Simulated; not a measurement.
An input:

Input:
```yaml
crystal:
  lattice:
    - [6.7117028152, 0.0, 0.0]
    - [-3.3558514076, 5.8125051406, 0.0]
    - [0.0, 0.0, 3.7344586333]
  atoms:
    - { symbol: Hf, position: [0.0, 0.4151867173, 0.5] }
    - { symbol: Hf, position: [0.4151867173, 0.0, 0.5] }
    - { symbol: Hf, position: [0.5848132827, 0.5848132827, 0.5] }
    - { symbol: Ge, position: [0.3333333333, 0.6666666667, 0.0] }
    - { symbol: Ge, position: [0.6666666667, 0.3333333333, 0.0] }
    - { symbol: Ge, position: [0.0, 0.0, 0.5] }
    - { symbol: Ru, position: [0.0, 0.7541620382, 0.0] }
    - { symbol: Ru, position: [0.7541620382, 0.0, 0.0] }
    - { symbol: Ru, position: [0.2458379618, 0.2458379618, 0.0] }
kpoints:
  mp_grid: { grid: [7, 7, 11] }
hamiltonian:
  xc: r2scan
  pseudopotentials: { paw: { folder: ./paw }, kind: paw }
scf:
  occupations: { method: gaussian, width: 0.05 }
relax:
  f_tol: 0.01
  max_steps: 60
  cell: { stress_tol: 0.015 }
output: { eigenvalues: true }
```

Problem. How many symmetry operations and irreducible k-points will the run report?

Solution. 12 operations, 48 of 539 k-points.

Problem. With a cutoff of 500 eV, how many plane waves at Γ?

Solution. 3661.

It took around 11 core-minutes (rough) on shared server cores.

Space group P-62m. The workflow started from a Materials Project entry (that database holds measured and hypothetical structures alike); the Crystallography Open Database copy checked does not list it. Whether it is the stable phase at ambient conditions was not checked. The r²SCAN relaxation kept the symmetry of its start; its stability against distortions is not shown here. No spin polarisation was allowed. Scalar-relativistic: spin–orbit coupling is off unless named, which matters more the heavier the elements.

Potentials: the earlier of the program's two PAW sets. The files were generated under PBE; for other functionals the program regenerates the frozen cores, and for LDA and PBEsol the local potential too.

The program is a plane-wave DFT code.
